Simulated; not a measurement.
PbF4 in space group I4/mmm (No. 139; F on 4e, F on 4c, Pb on 2a), DFT-PBE with PAW potentials. The conduction-band minimum lies at Γ, with 1 equivalent valley. Second derivatives d²E/dk² of the lowest band at one valley (eV·Å²), along Cartesian directions:

| direction | d²E/dk² |
|---|---|
| [100] | 9.609 |
| [010] | 9.609 |
| [001] | 7.110 |
| [110] | 9.608 |
| [101] | 8.359 |
| [011] | 8.359 |

Q: Find the principal effective masses, the density-of-states mass and the conductivity mass.

A: Off-diagonal terms follow from H_xy = H[110] − (H_xx + H_yy)/2, and m*/mₑ = 7.620 eV·Å² over each eigenvalue: 0.79, 0.79, 1.1. One valley's DOS mass (m₁m₂m₃)^(1/3) = 0.88, conductivity mass 3/(Σ 1/mᵢ) = 0.87 mₑ.

Q: What effective density of states Nc follows at 300 K for parabolic valleys?

A: Nc = 2.509e19 × 1 × (0.88)^(3/2) ≈ 2.1e19 cm⁻³.

The workflow started from an entry of the Crystallography Open Database (COD). Whether it is the stable phase at ambient conditions was not checked. The PBE relaxation kept the symmetry of its start; its stability against distortions is not shown here. The volume lies over 15 % above that of the usual cell of this phase: another minimum, or an error of the functional. A crystal of weakly bound layers computed without a dispersion correction: the cell and the soft elastic constants depend strongly on that. Scalar-relativistic: spin–orbit coupling is off unless named, which matters more the heavier the elements.

Potentials: the later of the program's two PAW sets.

Edges and masses are those of Kohn–Sham bands, whose gap is no quasiparticle gap.
